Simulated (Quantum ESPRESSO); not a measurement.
Field gradients of BaBrF from a PBE PAW density (pw.x of a modified build of Quantum ESPRESSO, JTH datasets) with the all-electron reconstruction of Petrilli and co-workers. The input of pw.x:

```
&CONTROL
  calculation = 'scf'
  prefix = 'x'
  pseudo_dir = './pseudo'
  outdir = './out'
  tprnfor = .true.
/
&SYSTEM
  ibrav = 0
  nat = 6
  ntyp = 3
  ecutwfc = 45
  ecutrho = 180
  occupations = 'fixed'
  nbnd = 28
/
&ELECTRONS
  conv_thr = 1e-11
/
ATOMIC_SPECIES
Ba 137.327 Ba.GGA_PBE-JTH.UPF
Br 79.904 Br.GGA_PBE-JTH.UPF
F 18.998 F.GGA_PBE-JTH.UPF
CELL_PARAMETERS angstrom
    4.539920000000     0.000000000000     0.000000000000
    0.000000000000     4.539920000000     0.000000000000
    0.000000000000     0.000000000000     7.495390000000
ATOMIC_POSITIONS crystal
Ba     0.000000000000     0.500000000000     0.808380000000
Ba     0.500000000000     0.000000000000     0.191620000000
Br     0.500000000000     0.000000000000     0.654946613572
Br     0.000000000000     0.500000000000     0.345053386428
F      0.500000000000     0.500000000000    -0.000000000000
F      0.000000000000     0.000000000000    -0.000000000000
K_POINTS automatic
5 5 3 0 0 0
```
The cell was made here from a computed Materials Project entry: Br3 and its equivalents moved by 0.04 Å along (0.00, 0.00, 1.00), space group kept. The parent is BaBrF in P4/nmm; whether this form has been observed was not checked. Stability against distortions was not tested.

Vzz is the sum of three terms, each taken along its main axis: the smooth valence density, the ions (nucleus and frozen core) with the augmentation charges of all other spheres, and the all-electron minus smooth density in the atom's own sphere. The split hangs on the datasets.  Cores are frozen. Against all-electron runs on small test molecules, this scheme's |Vzz| missed by −5 % on Br, −6 to +4 % (−29 % in KF) on F. Ba had no test against all-electron runs. Spin–orbit coupling is left out, a limit on Ba.

```tsv
site	smooth valence density	ions and other spheres	own sphere	Vzz (a.u.)
Ba (atoms 1, 2)	0.058	-0.055	(withheld)	(withheld)
Br (atoms 3, 4)	-0.067	0.061	(withheld)	(withheld)
F (atoms 5, 6)	0.140	-0.146	(withheld)	(withheld)
```

Question: Fill in the missing entries.

Answer: 
- Ba (atoms 1, 2), own sphere: 0.355
- Ba (atoms 1, 2), Vzz (a.u.): 0.358
- Br (atoms 3, 4), own sphere: -0.203
- Br (atoms 3, 4), Vzz (a.u.): -0.208
- F (atoms 5, 6), own sphere: -0.027
- F (atoms 5, 6), Vzz (a.u.): -0.032
